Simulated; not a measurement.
Ca (body-centred tetragonal, space group No. 139) at seven volumes, the unnamed program at the PBEsol level (PAW), shape and atoms relaxed at each. One row is withheld.

```tsv
V (Å³/atom)	P (GPa)
36.756	1.79
37.967	1.16
39.179	0.57
40.391	0.01
41.603	?
42.814	-0.91
44.026	-1.29
```

Problem. Fit the shown pressures and predict the withheld one.

Solution. P = (3/2)B₀(x^(7/2) − x^(5/2))[1 + (3/4)(B′ − 4)(x − 1)] with x = (V₀/V)^(2/3). Least squares on the six rows gives V₀ = 40.447 Å³/atom, B₀ = 16.9 GPa, B′ = 2.28. At V = 41.603, x = 0.9814 and P = -0.46 GPa. The run itself gave -0.48 GPa.

Space group I4/mmm (body-centred tetragonal). The first step of the workflow began from a Materials Project structure, measured or hypothetical; the Crystallography Open Database copy checked does not list it. It is not the phase usual at ambient conditions (space group No. 225). The PBEsol relaxation kept the symmetry of its start. At this level the phase is mechanically unstable.

Potentials: the later of the program's two PAW sets.
